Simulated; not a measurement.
Input:

Input:
```yaml
crystal:
  lattice:
    - [2.5460423296, 1.4502305787, 0.0]
    - [-2.5460423296, 1.4502305787, 0.0]
    - [-2.2320832711, 0.0, 6.3228273258]
  atoms:
    - { symbol: F, position: [0.5066579781, 0.4933420219, 0.3978051455] }
    - { symbol: F, position: [0.4933420219, 0.5066579781, 0.6021948545] }
    - { symbol: F, position: [0.0979513339, 0.9020486662, 0.1021332872] }
    - { symbol: F, position: [0.9020486662, 0.0979513338, 0.8978667128] }
kpoints:
  mp_grid: { grid: [11, 11, 5] }
basis: { xc_grid: 2 }
hamiltonian:
  xc: lda
  pseudopotentials: { kind: paw }
scf:
  occupations: { method: gaussian, width: 0.01 }
relax:
  f_tol: 0.01
  max_steps: 60
  cell: { stress_tol: 0.03 }
output: { eigenvalues: true }
```

Output (shortened):

```
Pseudopotential: F, paw, valence charge 7
Functional definition: SPW92
Crystal: 4 atoms, lattice volume = 46.692 Å³
Basis set: ecut = 420 eV, 903 PW (Γ), exchange–correlation on 40×40×90 points (8 copies of the dense FFT grid, shifted against one another)
Bands: 18, of which v1, the nominal top of the filled ones, is band 14 counted from 1 (13 counted from 0)
Symmetry: 4 space group operations
Space group: C2/m (ITA 12), of the structure as read, at distance tolerance 3.6e-5 Å
k-points: 168 of 605
SCF iter   1: F=—  HF=-3163.256683 eV  |F-HF|=—  |Δ(HF+E_count)|=         —  Δρ=1.88e-2  dr2=9.66e-2  ethr=1.77e-3  ⟨swp⟩=5.5  Hψ=13772  notcnv=0
preconditioner: auto → none
SCF iter   2: F=—  HF=-3163.222516 eV  |F-HF|=—  |Δ(HF+E_count)|=   3.42e-2  Δρ=4.55e-3  dr2=2.54e-3  ethr=3.45e-4  ⟨swp⟩=2.2  Hψ=6745  notcnv=0
SCF iter   3: F=—  HF=-3163.221724 eV  |F-HF|=—  |Δ(HF+E_count)|=   7.92e-4  Δρ=1.80e-3  dr2=4.77e-4  ethr=9.06e-6  ⟨swp⟩=2.0  Hψ=5034  notcnv=0
SCF iter   4: F=—  HF=-3163.221678 eV  |F-HF|=—  |Δ(HF+E_count)|=   4.59e-5  Δρ=1.07e-3  dr2=3.16e-4  ethr=1.70e-6  ⟨swp⟩=2.0  Hψ=5328  notcnv=0
SCF iter   5: F=—  HF=-3163.221583 eV  |F-HF|=—  |Δ(HF+E_count)|=   9.54e-5  Δρ=1.77e-4  dr2=7.54e-6  ethr=1.13e-6  ⟨swp⟩=2.5  Hψ=5255  notcnv=0
SCF iter   6: F=—  HF=-3163.221580 eV  |F-HF|=—  |Δ(HF+E_count)|=   2.66e-6  Δρ=2.38e-5  dr2=1.11e-7  ethr=2.69e-8  ⟨swp⟩=2.5  Hψ=5435  notcnv=0
SCF iter   7: F=-3163.221580 eV  HF=-3163.221580 eV  |F-HF|=4.55e-10  |Δ(HF+E_count)|=   4.02e-9  Δρ=2.18e-6  dr2=1.08e-9  ethr=3.57e-10  ⟨swp⟩=3.3  Hψ=8469  notcnv=0
SCF 1 converged in 7 iterations: F = -3163.221580 eV  dr2 = 1.08e-9
relax step   1: F+E_penalty+E_count = -3163.22158016 eV  Δ(F+E_penalty+E_count) = +0.000e0 eV  max|allowed force component| = 2.470e-3 eV/Å  Δτ_max = 0.0000 Å  P = -0.016 GPa  Ω = 46.692 Å³  (7 SCF iters, dr2 threshold 1.00e-7 eV, accepted)
Crystal: 4 atoms, lattice volume = 46.692 Å³
iter 1 solved again at ethr=1.97e-7 eV; its pass at ethr=3.10e-3 eV (dr2=5.51e-5 eV) is discarded
SCF iter   1: F=—  HF=-3163.221581 eV  |F-HF|=—  |Δ(HF+E_count)|=         —  Δρ=3.89e-6  dr2=2.76e-9  ethr=1.97e-7  ⟨swp⟩=2.1  Hψ=19681  notcnv=0
preconditioner: auto → none
SCF iter   2: F=—  HF=-3163.221580 eV  |F-HF|=—  |Δ(HF+E_count)|=   6.64e-7  Δρ=2.52e-6  dr2=1.04e-9  ethr=9.85e-12  ⟨swp⟩=3.0  Hψ=6619  notcnv=0
SCF iter   3: F=—  HF=-3163.221580 eV  |F-HF|=—  |Δ(HF+E_count)|=  3.42e-10  Δρ=1.13e-6  dr2=1.57e-10  ethr=3.70e-12  ⟨swp⟩=2.4  Hψ=5061  notcnv=0
SCF iter   4: F=—  HF=-3163.221580 eV  |F-HF|=—  |Δ(HF+E_count)|=  2.73e-12  Δρ=3.78e-7  dr2=4.14e-11  ethr=1.00e-12  ⟨swp⟩=2.2  Hψ=5071  notcnv=0
SCF iter   5: F=-3163.221580 eV  HF=-3163.221580 eV  |F-HF|=6.82e-12  |Δ(HF+E_count)|=  1.00e-11  Δρ=1.63e-7  dr2=8.16e-12  ethr=1.00e-12  ⟨swp⟩=5.0  Hψ=12275  notcnv=0
SCF 2 converged in 5 iterations: F = -3163.221580 eV  dr2 = 8.16e-12
relax step   2: F+E_penalty+E_count = -3163.22158016 eV  Δ(F+E_penalty+E_count) = -4.466e-10 eV  max|allowed force component| = 2.469e-3 eV/Å  Δτ_max = 0.0000 Å  P = -0.016 GPa  Ω = 46.692 Å³  stress off target by 2.65e-2 GPa  SCF on the basis re-selected at …
basis re-selected at this cell: Δ(F+E_penalty+E_count) = -4.466e-10 eV, ΔP =  0.000 GPa vs the last step
the relaxation is at rest under the 4 symmetry operations that the run kept from its start: a minimum is not shown …
SCF converged after 5 iterations
Stability not checked: this state was not tested for a lower state beside it, because too few of the mixer's solves of this state at the end of the SCF gave a …
Free energy (F): -3163.221580 eV
Harris-Foulkes:  -3163.221580 eV  (|F-HF|=6.82e-12)
Internal energy: -3163.221580 eV  (E = F + TS)
E sigma→0 (E₀):  -3163.221580 eV
Fermi energy:    -0.141445 eV
--- Per-component energies (eV) ---
  E_band       = -278.596701
  E_kinetic    = 804.304983
  E_local      = -2453.029826  (includes V_loc(G=0)·N_el)
  E_nonlocal   = 302.288785
  E_hartree    = 861.790977
  E_xc         = -305.268447
  E_vxc        = -395.010495  (∫ρ·V_xc dr)
  E_paw        = -743.997885  (= ΣΔE_a)
  E_vpaw       = -260.740108  (= ΣTr[D̂ρ^β])
  E_aug_tail   = 0.008005  (compensation charges beyond the density's cutoff)
  E_ewald      = -1629.771180
  E_core_change = 0.453007  (= ΣΔE_core)
  E_smearing   =  0.000000  (= −TS)
  E_closure    = 0.000000  (closes the sum)
  Σ components = -3163.221580   (vs F -3163.221580, Δ=0.00e0)
  [band-id]    e_kinetic+e_local+e_nonlocal+2·e_hartree+e_vxc+e_vpaw+e_augmentation_tail = -278.596701   (vs E_band -278.596701, Δ=1.21e-7)
--- Forces (eV/Å), atoms counted from 1 ---
  atom   1  F     -0.00171743     0.00000000     0.00246878
  atom   2  F      0.00171743     0.00000000    -0.00246878
  atom   3  F      0.00026098     0.00000000    -0.00114908
  atom   4  F     -0.00026098     0.00000000     0.00114908
  max |Σ_I F_I| component: 0.00e0 eV/Å
--- Stress (GPa, compression-positive) ---
       -0.016392       0.000000       0.004116
        0.000000      -0.026515       0.000000
        0.004116       0.000000      -0.005088
  P = ⅓ Tr σ = -0.0160 GPa (-0.160 kbar)
--- Band table (eV; the first three rows and the last of 168) ---
  k-point 0: bands = ["-26.9531", "-26.5226", "-20.3879", "-19.4150", "-9.0997", "-7.4017", "-4.9974", "-4.8953", "-4.7137", "-4.6646", "-2.0619", "-1.7117", "-1.6574", "-1.4676", "1.0161", "2.4302", "8.4068", "10.6104"]
  k-point 1: bands = ["-26.9341", "-26.5467", "-20.3005", "-19.5091", "-8.9522", "-7.5867", "-4.9555", "-4.8925", "-4.7020", "-4.6679", "-2.0614", "-1.7478", "-1.6497", "-1.4743", "1.1536", "2.2937", "8.5745", "10.2567"]
  k-point 2: bands = ["-26.8972", "-26.5916", "-20.0776", "-19.7429", "-8.5658", "-8.0278", "-4.8908", "-4.8880", "-4.6888", "-4.6735", "-2.0465", "-1.8180", "-1.6359", "-1.4871", "1.4960", "1.9503", "9.0174", "9.6266"]
  k-point 167: bands = ["-26.6087", "-26.3100", "-19.9071", "-19.7510", "-8.4727", "-8.3157", "-6.3559", "-6.2123", "-5.3559", "-4.9695", "-2.3645", "-2.0487", "-1.8543", "-1.3692", "1.7255", "1.9086", "12.9104", "13.2519"]
--- Relaxed structure (1 steps of the walk, 1 accepted, 1 SCFs on fresh bases) ---
  F+E_penalty+E_count = -3163.22158016 eV   max|allowed force component| = 2.469e-3 eV/Å   (the final SCF, on the basis selected at the relaxed cell)
  cell:  # Å, volume = 46.6922 Å³
    - [2.5460423296, 1.4502305787, 0.0]
    - [-2.5460423296, 1.4502305787, 0.0]
    - [-2.2320832711, 0.0, 6.3228273258]
  atoms:
    - { symbol: F, position: [0.5066579781, 0.4933420219, 0.3978051455] }
    - { symbol: F, position: [0.49334202190000004, 0.5066579781, 0.6021948545] }
    - { symbol: F, position: [0.09795133382499999, 0.902048666175, 0.1021332872] }
    - { symbol: F, position: [0.902048666175, 0.09795133382499993, 0.8978667127999999] }
```

Cost: very roughly 13 core-seconds on shared cores.

The first step of the workflow began from a Materials Project structure, measured or hypothetical; the Crystallography Open Database files this formula in space group No. 12, but the cells were not matched. It is not the usual solid phase (space group No. 15). The cell was relaxed with LDA under the symmetry of its start; whether a distortion lowers the energy is not shown. The substance is a gas or liquid at ambient conditions. A crystal of weakly bound molecules computed without a dispersion correction: the cell and the soft elastic constants depend strongly on that.

Potentials: the later of the program's two PAW sets.

The program is a plane-wave DFT code.
